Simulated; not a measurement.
K$_{2}$NaAlH$_{6}$ in space group Fm-3m (No. 225; K on 8c, Na on 4b, Al on 4a, H on 24e) at seven volumes, PBEsol in a plane-wave PAW code, atoms relaxed at each in a fixed cubic cell. One row is withheld.

| V (Å³/atom) | P (GPa) | gap on the k-mesh (eV) |
|---|---|---|
| 11.685 | 3.31 | 2.58 |
| 12.070 | ? | ? |
| 12.455 | 0.94 | 2.36 |
| 12.841 | 0.01 | 2.26 |
| 13.226 | -0.79 | 2.17 |
| 13.611 | -1.48 | 2.09 |
| 13.996 | -2.06 | 2.01 |

### Question
Fit the shown pressures and predict the withheld one.

### Answer
P = (3/2)B₀(x^(7/2) − x^(5/2))[1 + (3/4)(B′ − 4)(x − 1)] with x = (V₀/V)^(2/3). Least squares on the six rows gives V₀ = 12.844 Å³/atom, B₀ = 28.7 GPa, B′ = 4.17. At V = 12.070, x = 1.0423 and P = 2.03 GPa. The run itself gave 2.03 GPa.

### Question
Do the same for the gap.

### Answer
A parabola in y = ln(V/V₀) gives E_g = 2.26 + (-3.1)y + (3)y² eV; at y = -0.0622 that is 2.47 eV. The run gave 2.47 eV.

The workflow started from a Materials Project entry (that database holds measured and hypothetical structures alike); the Crystallography Open Database copy checked does not list it. Whether it is the stable phase at ambient conditions was not checked. Symmetry was held in the PBEsol relaxation; its stability against distortions is not shown here.

Potentials: the later of the program's two PAW sets.
